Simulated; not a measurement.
Here is the system:

SnC:
```cif
data_CSn
_chemical_formula_sum 'Sn1 C1'
_space_group_name_H-M_alt 'P 1'
_space_group_IT_number 1
_cell_length_a 3.55941
_cell_length_b 3.55941
_cell_length_c 3.55941
_cell_angle_alpha 60.000
_cell_angle_beta 60.000
_cell_angle_gamma 60.000
loop_
_space_group_symop_operation_xyz
  'x, y, z'
loop_
_atom_site_label
_atom_site_type_symbol
_atom_site_fract_x
_atom_site_fract_y
_atom_site_fract_z
_atom_site_occupancy
Sn1 Sn 0.00000 0.00000 0.00000 1
C1 C 0.25000 0.25000 0.25000 1
```

This is the PBEsol-relaxed structure.

Question: All from PBEsol (plane waves, PAW), unless another level is named. Predict the Born charges (a third of the trace).

Answer: Sn +2.91, C -2.91 e.

Question: Give the largest static χ(2) component.

Answer: 70 pm/V.

Question: Give the electronic dielectric constant ε∞ (DFPT).

Answer: 10.3.

Space group F-43m (zinc blende). The start of the workflow was typed in or built on a structure type; neither database checked (COD, Materials Project) lists it. Its standing as an ambient phase is unchecked. The PBEsol relaxation kept the symmetry of its start; of distortions, only those at the zone centre were tested. Its formation energy is positive at this level, so the cell may be metastable or incomplete. Spin–orbit coupling is left out wherever it is not named.

Potentials: the earlier of the program's two PAW sets. The files were generated under PBE; for other functionals the program regenerates the frozen cores, and for LDA and PBEsol the local potential too.
